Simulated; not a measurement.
# Data sheet: InGaN2 (DFT)

InGaN2:
```xyz
4
Lattice="3.3535 0.0000 0.0000 -1.6768 2.9042 0.0000 0.0000 0.0000 5.4996" Properties=species:S:1:pos:R:3 pbc="T T T"
In     0.0000     0.0000     5.4837
Ga     1.6768     0.9681     2.7273
N      1.6768     0.9681     0.8030
N      0.0000     0.0000     3.3139
```

Space group P3m1 (No. 156); conventional cell a = 3.3535 Å, b = 3.3535 Å, c = 5.4996 Å, α = 90.00°, β = 90.00°, γ = 120.00°.

Method: the unnamed program at the PBEsol level (PAW). Geometry: relaxed at this level of theory. Other levels are named where they apply.

**Cell and energy**

```
Quantity                                                      Result
-----------------------------------------------------  -------------
Volume per atom                                             13.39 Å³
Density                                                   6.59 g/cm³
Formation energy from the elements (no fitted shifts)  -0.21 eV/atom
```

**Electronic structure**

```
Quantity                                                                              Value
------------------------------------------------  -----------------------------------------
Band gap                                                                   0.31 eV (direct)
Valence-band maximum                                                                   at Γ
Conduction-band minimum                                                                at Γ
Electron effective mass                           0.046, 0.046, 0.066 mₑ (principal values)
Electron effective mass with spin–orbit coupling  0.047, 0.047, 0.066 mₑ (principal values)
Hole effective mass, band 1 of 2 at the edge                  2.2 along x, 2.4 along z (mₑ)
Hole effective mass, band 2 of 2 at the edge                0.047 along x, 2.4 along z (mₑ)
HSE06 gap on the PBEsol cell                                                        1.42 eV
Gap with spin–orbit coupling                                                        0.31 eV
```

**Mechanics**

```
Property                                                                                                                              Value
-----------------------------------------------------------  ------------------------------------------------------------------------------
Bulk modulus (Birch–Murnaghan fit)                                                                                                1540 kbar
Pressure derivative B′                                                                                                                  4.4
Elastic constants (relaxed ions, GPa)                                    C11 = 249, C12 = 107, C13 = 93.2, C14 = 0.0, C33 = 308, C44 = 59.8
Mechanical stability                                                                                 stable (all eigenvalues of C positive)
Hill bulk and shear moduli                                                                                                 154 and 71.2 GPa
Young's modulus                                                                                                                     185 GPa
Poisson's ratio                                                                                                                        0.30
Debye temperature from the elastic constants                                                                                          460 K
Piezoelectric stress constants (proper, relaxed ions, C/m²)  e15 = e24 = 0.42, e16 = e21 = 0.55, e22 = -0.55, e31 = e32 = 0.43, e33 = -0.80
```

**Dielectric response**

```
Item                                                                      Result
----------------------------------------  --------------------------------------
Electronic dielectric constant ε∞ (DFPT)               8.52 (xx = yy), 8.20 (zz)
Born charges (a third of the trace)       In +2.82, Ga +2.76, N -2.81 to -2.77 e
```

**Phonons**

```
Item                                                                 Value
--------------------------------------------------  ----------------------
Highest zone-centre frequency (without LO–TO term)                646 cm⁻¹
Zone-centre stability                               no imaginary mode at Γ
```

The first step of the workflow began from a Materials Project structure, measured or hypothetical; the Crystallography Open Database copy checked does not list it. With In and Ga taken as one species the cell has the higher symmetry P6_3mc, so it may be an ordered model of a mixed-site phase. Its standing as an ambient phase is unchecked. The PBEsol relaxation kept the symmetry of its start. Signs of piezoelectric constants follow the polarity of the cell as given. The references are the lowest solids computed at this level, not always the standard phases (solids in place of the gases). Spin–orbit coupling is left out wherever it is not named.

Potentials: the later of the program's two PAW sets.
